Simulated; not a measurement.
Input:

Input:
```yaml
crystal:
  lattice:
    - [-2.2857653155, 2.2857653155, 2.2857653155]
    - [2.2857653155, -2.2857653155, 2.2857653155]
    - [2.2857653155, 2.2857653155, -2.2857653155]
  atoms:
    - { symbol: Sr, position: [0.0, 0.0, 0.0] }
kpoints:
  mp_grid: { grid: [26, 26, 26] }
hamiltonian:
  xc: lda
  pseudopotentials: { paw: { folder: ./paw }, kind: paw }
scf:
  occupations: { method: fermi_dirac, width: 0.1 }
elastic: { mode: relaxed_ion, stencil: two_point, amplitude: 0.005, f_tol: 0.0005 }
```

Output (shortened):

```
Pseudopotential: Sr, paw, valence charge 10
Functional definition: SPW92
Crystal: 1 atoms, lattice volume = 47.770 Å³
Basis set: ecut = 420 eV, 959 PW (Γ)
Bands: 9, of which v1, the nominal top of the filled ones, is band 5 counted from 1 (4 counted from 0)
Symmetry: 48 space group operations
Space group: Im-3m (ITA 229), of the structure as read, at distance tolerance 3.6e-5 Å
k-points: 511 of 17576
SCF iter   1: F=—  HF=-3444.348805 eV  |F-HF|=—  |Δ(HF+E_count)|=         —  Δρ=3.28e-3  dr2=5.23e-3  ethr=3.10e-3  ⟨swp⟩=7.6  Hψ=42926  notcnv=0
preconditioner: auto → Kerker (q_TF=auto, 2.102 Å⁻¹)
SCF iter   2: F=—  HF=-3444.350511 eV  |F-HF|=—  |Δ(HF+E_count)|=   1.71e-3  Δρ=2.20e-3  dr2=2.54e-3  ethr=5.23e-5  ⟨swp⟩=2.3  Hψ=10412  notcnv=0
SCF iter   3: F=—  HF=-3444.351423 eV  |F-HF|=—  |Δ(HF+E_count)|=   9.11e-4  Δρ=4.01e-4  dr2=1.07e-4  ethr=2.54e-5  ⟨swp⟩=1.0  Hψ=4599  notcnv=0
SCF iter   4: F=—  HF=-3444.351428 eV  |F-HF|=—  |Δ(HF+E_count)|=   5.84e-6  Δρ=8.28e-5  dr2=3.91e-6  ethr=1.07e-6  ⟨swp⟩=1.4  Hψ=5040  notcnv=0
SCF iter   5: F=—  HF=-3444.351426 eV  |F-HF|=—  |Δ(HF+E_count)|=   2.09e-6  Δρ=1.75e-5  dr2=1.95e-7  ethr=3.91e-8  ⟨swp⟩=2.1  Hψ=6517  notcnv=0
SCF iter   6: F=—  HF=-3444.351427 eV  |F-HF|=—  |Δ(HF+E_count)|=   6.05e-7  Δρ=5.77e-6  dr2=8.98e-9  ethr=1.95e-9  ⟨swp⟩=2.3  Hψ=7303  notcnv=0
SCF iter   7: F=—  HF=-3444.351427 eV  |F-HF|=—  |Δ(HF+E_count)|=  2.08e-10  Δρ=1.71e-6  dr2=9.31e-10  ethr=8.98e-11  ⟨swp⟩=1.3  Hψ=5221  notcnv=0
SCF iter   8: F=—  HF=-3444.351427 eV  |F-HF|=—  |Δ(HF+E_count)|=  7.59e-11  Δρ=1.67e-7  dr2=1.41e-11  ethr=9.31e-12  ⟨swp⟩=2.5  Hψ=7270  notcnv=0
SCF iter   9: F=-3444.351427 eV  HF=-3444.351427 eV  |F-HF|=4.55e-13  |Δ(HF+E_count)|=  4.55e-12  Δρ=1.83e-8  dr2=8.55e-14  ethr=1.00e-12  ⟨swp⟩=4.6  Hψ=22305  notcnv=0
SCF 1 converged in 9 iterations: F = -3444.351427 eV  dr2 = 8.55e-14
Crystal: 1 atoms, lattice volume = 47.531 Å³
Basis set: ecut = 420 eV, 951 PW (Γ)
Symmetry: 16 space group operations
k-points: 1330 of 17576
iter 1 solved again at ethr=7.25e-7 eV; its pass at ethr=3.10e-3 eV (dr2=7.25e-5 eV) is discarded
SCF iter   1: F=—  HF=-3444.351319 eV  |F-HF|=—  |Δ(HF+E_count)|=         —  Δρ=7.58e-5  dr2=3.57e-6  ethr=7.25e-7  ⟨swp⟩=3.0  Hψ=114932  notcnv=0
preconditioner: auto → Kerker (q_TF=auto, 2.104 Å⁻¹)
SCF iter   2: F=—  HF=-3444.351318 eV  |F-HF|=—  |Δ(HF+E_count)|=   1.18e-6  Δρ=4.87e-5  dr2=1.69e-6  ethr=3.57e-8  ⟨swp⟩=1.3  Hψ=12417  notcnv=0
SCF iter   3: F=—  HF=-3444.351319 eV  |F-HF|=—  |Δ(HF+E_count)|=   1.61e-6  Δρ=8.38e-6  dr2=4.63e-8  ethr=1.69e-8  ⟨swp⟩=1.1  Hψ=12086  notcnv=0
SCF iter   4: F=—  HF=-3444.351319 eV  |F-HF|=—  |Δ(HF+E_count)|=   8.70e-9  Δρ=1.68e-6  dr2=9.20e-10  ethr=4.63e-10  ⟨swp⟩=2.4  Hψ=19924  notcnv=0
SCF iter   5: F=—  HF=-3444.351319 eV  |F-HF|=—  |Δ(HF+E_count)|=  2.77e-10  Δρ=3.92e-7  dr2=5.70e-11  ethr=9.20e-12  ⟨swp⟩=1.3  Hψ=13210  notcnv=0
SCF iter   6: F=—  HF=-3444.351319 eV  |F-HF|=—  |Δ(HF+E_count)|=  3.96e-11  Δρ=8.37e-8  dr2=2.64e-12  ethr=5.70e-13 (applied; sched 1.00e-12)  ⟨swp⟩=2.7  Hψ=18891  notcnv=0
SCF iter   7: F=—  HF=-3444.351319 eV  |F-HF|=—  |Δ(HF+E_count)|=  4.55e-13  Δρ=1.35e-8  dr2=1.02e-13  ethr=2.64e-14 (applied; sched 1.00e-12)  ⟨swp⟩=2.0  Hψ=16522  notcnv=0
SCF iter   8: F=-3444.351319 eV  HF=-3444.351319 eV  |F-HF|=0.00e0  |Δ(HF+E_count)|=  1.36e-12  Δρ=2.04e-9  dr2=1.93e-15  ethr=1.00e-12  ⟨swp⟩=4.4  Hψ=38829  notcnv=0
SCF 2 converged in 8 iterations: F = -3444.351319 eV  dr2 = 1.93e-15
Crystal: 1 atoms, lattice volume = 48.009 Å³
iter 1 solved again at ethr=3.53e-11 eV; its pass at ethr=3.10e-3 eV (dr2=3.53e-9 eV) is discarded
SCF iter   1: F=—  HF=-3444.351411 eV  |F-HF|=—  |Δ(HF+E_count)|=         —  Δρ=6.80e-6  dr2=1.96e-9  ethr=3.53e-11  ⟨swp⟩=4.0  Hψ=121870  notcnv=0
preconditioner: auto → Kerker (q_TF=auto, 2.101 Å⁻¹)
SCF iter   2: F=—  HF=-3444.351411 eV  |F-HF|=—  |Δ(HF+E_count)|=   2.32e-8  Δρ=3.50e-6  dr2=7.45e-10  ethr=1.96e-11  ⟨swp⟩=1.0  Hψ=11970  notcnv=0
SCF iter   3: F=—  HF=-3444.351411 eV  |F-HF|=—  |Δ(HF+E_count)|=   7.96e-9  Δρ=3.77e-7  dr2=2.37e-11  ethr=7.45e-12  ⟨swp⟩=2.3  Hψ=17097  notcnv=0
SCF iter   4: F=—  HF=-3444.351411 eV  |F-HF|=—  |Δ(HF+E_count)|=  8.05e-11  Δρ=4.08e-8  dr2=7.29e-13  ethr=2.37e-13 (applied; sched 1.00e-12)  ⟨swp⟩=1.8  Hψ=13216  notcnv=0
SCF iter   5: F=-3444.351411 eV  HF=-3444.351411 eV  |F-HF|=4.55e-13  |Δ(HF+E_count)|=    0.00e0  Δρ=1.03e-8  dr2=6.10e-14  ethr=1.00e-12  ⟨swp⟩=5.0  Hψ=42535  notcnv=0
SCF 3 converged in 5 iterations: F = -3444.351411 eV  dr2 = 6.10e-14
Crystal: 1 atoms, lattice volume = 47.770 Å³
Symmetry: 8 space group operations
k-points: 2471 of 17576
iter 1 solved again at ethr=4.23e-7 eV; its pass at ethr=3.10e-3 eV (dr2=4.23e-5 eV) is discarded
SCF iter   1: F=—  HF=-3444.351367 eV  |F-HF|=—  |Δ(HF+E_count)|=         —  Δρ=4.50e-5  dr2=6.72e-7  ethr=4.23e-7  ⟨swp⟩=3.1  Hψ=211862  notcnv=0
preconditioner: auto → Kerker (q_TF=auto, 2.102 Å⁻¹)
SCF iter   2: F=—  HF=-3444.351367 eV  |F-HF|=—  |Δ(HF+E_count)|=   3.81e-7  Δρ=2.82e-5  dr2=2.58e-7  ethr=6.72e-9  ⟨swp⟩=2.2  Hψ=32351  notcnv=0
SCF iter   3: F=—  HF=-3444.351367 eV  |F-HF|=—  |Δ(HF+E_count)|=   1.27e-7  Δρ=2.67e-6  dr2=4.20e-9  ethr=2.58e-9  ⟨swp⟩=2.0  Hψ=25827  notcnv=0
SCF iter   4: F=—  HF=-3444.351367 eV  |F-HF|=—  |Δ(HF+E_count)|=   2.30e-9  Δρ=1.38e-6  dr2=8.86e-10  ethr=4.20e-11  ⟨swp⟩=2.5  Hψ=35522  notcnv=0
SCF iter   5: F=—  HF=-3444.351367 eV  |F-HF|=—  |Δ(HF+E_count)|=  2.35e-10  Δρ=4.75e-7  dr2=4.13e-11  ethr=8.86e-12  ⟨swp⟩=2.4  Hψ=34979  notcnv=0
SCF iter   6: F=—  HF=-3444.351367 eV  |F-HF|=—  |Δ(HF+E_count)|=  3.18e-12  Δρ=8.29e-8  dr2=3.11e-12  ethr=4.13e-13 (applied; sched 1.00e-12)  ⟨swp⟩=1.2  Hψ=22980  notcnv=0
SCF iter   7: F=-3444.351367 eV  HF=-3444.351367 eV  |F-HF|=1.82e-12  |Δ(HF+E_count)|=  4.55e-13  Δρ=1.21e-8  dr2=3.37e-14  ethr=1.00e-12  ⟨swp⟩=4.0  Hψ=103621  notcnv=0
SCF 4 converged in 7 iterations: F = -3444.351367 eV  dr2 = 3.37e-14
Crystal: 1 atoms, lattice volume = 47.770 Å³
iter 1 solved again at ethr=3.47e-11 eV; its pass at ethr=3.10e-3 eV (dr2=3.47e-9 eV) is discarded
SCF iter   1: F=—  HF=-3444.351367 eV  |F-HF|=—  |Δ(HF+E_count)|=         —  Δρ=4.13e-6  dr2=3.48e-9  ethr=3.47e-11  ⟨swp⟩=3.3  Hψ=216185  notcnv=0
preconditioner: auto → Kerker (q_TF=auto, 2.102 Å⁻¹)
SCF iter   2: F=—  HF=-3444.351367 eV  |F-HF|=—  |Δ(HF+E_count)|=   6.52e-9  Δρ=2.24e-6  dr2=1.58e-9  ethr=3.47e-11  ⟨swp⟩=1.0  Hψ=22239  notcnv=0
SCF iter   3: F=—  HF=-3444.351367 eV  |F-HF|=—  |Δ(HF+E_count)|=   1.92e-9  Δρ=4.62e-7  dr2=2.54e-11  ethr=1.58e-11  ⟨swp⟩=1.3  Hψ=23358  notcnv=0
SCF iter   4: F=—  HF=-3444.351367 eV  |F-HF|=—  |Δ(HF+E_count)|=  1.21e-10  Δρ=4.55e-8  dr2=7.15e-13  ethr=2.54e-13 (applied; sched 1.00e-12)  ⟨swp⟩=2.5  Hψ=35669  notcnv=0
SCF iter   5: F=-3444.351367 eV  HF=-3444.351367 eV  |F-HF|=2.73e-12  |Δ(HF+E_count)|=  1.82e-12  Δρ=8.10e-9  dr2=2.20e-14  ethr=1.00e-12  ⟨swp⟩=5.0  Hψ=81972  notcnv=0
SCF 5 converged in 5 iterations: F = -3444.351367 eV  dr2 = 2.20e-14
SCF converged after 9 iterations
Free energy (F): -3444.351427 eV
Harris-Foulkes:  -3444.351427 eV  (|F-HF|=4.55e-13)
Internal energy: -3444.315908 eV  (E = F + TS)
E sigma→0 (E₀):  -3444.333667 eV
Entropy (-TS):   -0.035519 eV (-35.519 meV/atom)
Fermi energy:    5.863885 eV
--- Per-component energies (eV) ---
  E_band       = -125.519946
  E_kinetic    = 230.473178
  E_local      = -754.859369  (includes V_loc(G=0)·N_el)
  E_nonlocal   = 238.034180
  E_hartree    = 179.463015
  E_xc         = -171.819987
  E_vxc        = -153.286978  (∫ρ·V_xc dr)
  E_paw        = -2592.748682  (= ΣΔE_a)
  E_vpaw       = -44.806966  (= ΣTr[D̂ρ^β])
  E_aug_tail   = -0.000018  (compensation charges beyond the density's cutoff)
  E_ewald      = -573.152361
  E_core_change = 0.294135  (= ΣΔE_core)
  E_smearing   = -0.035519  (= −TS)
  E_closure    = 0.000000  (closes the sum)
  Σ components = -3444.351427   (vs F -3444.351427, Δ=0.00e0)
  [band-id]    e_kinetic+e_local+e_nonlocal+2·e_hartree+e_vxc+e_vpaw+e_augmentation_tail = -125.519942   (vs E_band -125.519946, Δ=3.09e-6)
--- Forces (eV/Å), atoms counted from 1 ---
  atom   1  Sr     0.00000000     0.00000000     0.00000000
  max |Σ_I F_I| component: 0.0 eV/Å
--- Stress (GPa, compression-positive) ---
        0.030136       0.000000       0.000000
        0.000000       0.030136       0.000000
        0.000000       0.000000       0.030136
  P = ⅓ Tr σ = 0.0301 GPa (0.301 kbar)
--- Band table (eV; the first three rows and the last of 511) ---
  k-point 0: bands = ["-30.3529", "-12.2199", "-12.2199", "-12.2199", "2.0394", "8.3516", "8.3516", "8.3516", "9.8878"]
  k-point 1: bands = ["-30.3525", "-12.2249", "-12.2214", "-12.2199", "2.0688", "8.3246", "8.3368", "8.3804", "9.8400"]
  k-point 2: bands = ["-30.3512", "-12.2398", "-12.2261", "-12.2199", "2.1564", "8.2477", "8.2848", "8.4663", "9.7245"]
  k-point 510: bands = ["-30.3005", "-12.4521", "-12.4521", "-12.4521", "5.5667", "5.5667", "10.0909", "10.0909", "10.0909"]
--- Elastic constants: 2 strain directions × 2 members + reference (group order 48) ---
  dense FFT box of the reference and of every strained cell: 27×27×27
  strains applied: 11, 23; error gains: componentwise 1.00 (the most a stress slope's error grows in a printed constant), spectral 1.73 (1 for all six strains …
  C = ∂σ_k/∂η_j (tension-positive GPa; Voigt order 11 22 33 23 13 12):
        16.619     12.297     12.297      0.000      0.000      0.000
        12.297     16.619     12.297      0.000      0.000      0.000
        12.297     12.297     16.619      0.000      0.000      0.000
         0.000      0.000      0.000     16.036      0.000      0.000
         0.000      0.000      0.000      0.000     16.036      0.000
         0.000      0.000      0.000      0.000      0.000     16.036
  reference stress σ⁰ (GPa):     -0.030     -0.030     -0.030      0.000      0.000      0.000
  C* (energy form; C + prestress term) asymmetry max|C*_kj − C*_jk| = 5.329e-15 GPa — a small one proves nothing (zero by symmetry where the batch's group is …
  moduli (Voigt/Reuss/Hill, GPa): K = 13.74/13.74/13.74   G = 10.49/4.49/7.49   E = 19.01   ν = 0.269
  mechanically stable: yes (min eigenvalue of sym C = 4.32 GPa)
  where every solve meets its electron count the energy-path curvature estimates C_jj along a normal strain and C_jj − ¼(σ⁰_aa + σ⁰_bb) along a shear (ab), of …
  strain η (Voigt 11):  stress-route row diagonal C_11 = 16.62 GPa, energy-path curvature d²(F+E_count+ΔE)/dδ²/Ω₀ = 16.62 GPa
         δ    σ_11 (GPa)             F (eV)   n_scf  n_hpsi   n_pw
    -5.000e-3      -0.1150       -3444.3513191       8  265431    951   relax 0 steps, max|allowed force component| 0.00e0 eV/Å
     5.000e-3       0.0512       -3444.3514108       5  225306    959   relax 0 steps, max|allowed force component| 0.00e0 eV/Å
  strain η (Voigt 23):  stress-route row diagonal C_44 = 16.04 GPa, energy-path curvature d²(F+E_count+ΔE)/dδ²/Ω₀ = 16.05 GPa
         δ    σ_23 (GPa)             F (eV)   n_scf  n_hpsi   n_pw
    -5.000e-3      -0.0802       -3444.3513671       7  501738    959   relax 0 steps, max|allowed force component| 0.00e0 eV/Å
     5.000e-3       0.0802       -3444.3513671       5  414015    959   relax 0 steps, max|allowed force component| 0.00e0 eV/Å
```

Cost: roughly 7 core-minutes on shared cores.

This is a known high-temperature phase of the composition, computed here at zero pressure and temperature. The cell was relaxed with LDA under the symmetry of its start; its stability against distortions is not shown here. The volume lies over 15 % below that of the usual cell of this phase: another minimum, or an error of the functional. As this level gives no gap, shear constants depend on the k-mesh and smearing (Fermi–Dirac, 0.1 eV here). Spin–orbit coupling is left out wherever it is not named.

Potentials: the earlier of the program's two PAW sets. The files were generated under PBE; for other functionals the program regenerates the frozen cores, and for LDA and PBEsol the local potential too.

The program is a plane-wave DFT code.
